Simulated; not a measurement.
**La2TeI2 with basis.ecutrho_ratio changed**

Computed with a plane-wave PAW code (scalar-relativistic, PAW set soft_2): PBE, no spin polarisation, 420 eV cutoff, k-mesh 3×2×3 shifted by half a step. These are the settings of the reference run.

Cell:

```
cell
1.0
     0.0000    7.9064    0.0000
     0.0000    2.6355  -11.7646
   -11.4119    3.9532    0.0000
I La Te
10 10 5
Direct
  0.4738 0.1785 0.6000
  0.8738 0.1785 0.8000
  0.2738 0.1785 0.0000
  0.6738 0.1785 0.2000
  0.0738 0.1785 0.4000
  0.9262 0.8215 0.6000
  0.3262 0.8215 0.8000
  0.7262 0.8215 0.0000
  0.1262 0.8215 0.2000
  0.5262 0.8215 0.4000
  0.3169 0.6494 0.6000
  0.7169 0.6494 0.8000
  0.1169 0.6494 0.0000
  0.5169 0.6494 0.2000
  0.9169 0.6494 0.4000
  0.0831 0.3506 0.6000
  0.4831 0.3506 0.8000
  0.8831 0.3506 0.0000
  0.2831 0.3506 0.2000
  0.6831 0.3506 0.4000
  0.7000 0.5000 0.6000
  0.1000 0.5000 0.8000
  0.5000 0.5000 0.0000
  0.9000 0.5000 0.2000
  0.3000 0.5000 0.4000
```

The reference run of this cell is solved again as a single point with these keys changed:

| key | reference run | changed run |
| --- | --- | --- |
| basis.ecutrho_ratio | not typed | 6 |

Task: How does the changed run end?

Result: 

```
                                    quantity  reference run  changed run
energy, changed less reference (meV an atom)              0          0.0
                              pressure (GPa)            0.0          0.0
                        largest force (eV/Å)           0.03         0.03
                        gap on the mesh (eV)           0.00         0.00
```

It took 8 iterations from the trained starting density.

Caveats: a single point, atoms not relaxed again.

Run times: 3 timed runs behind this (inputs of 5 to 25 atoms) took 16 to 64 s of wall time each, on 8 threads of Arm Neoverse V2. For example: PBE single point (25 atoms), 22 s; PBE cell relaxation (5 atoms), 64 s. Launch command: `dft run input.yaml --threads 8 --pin off --max-ram 14336MiB --backend cpu --events-out ev --progress --plain --runs-dir out`. The times give a sense of scale, and aren't a controlled comparison. The hosts were shared, so the times are rough. The program was a development build.
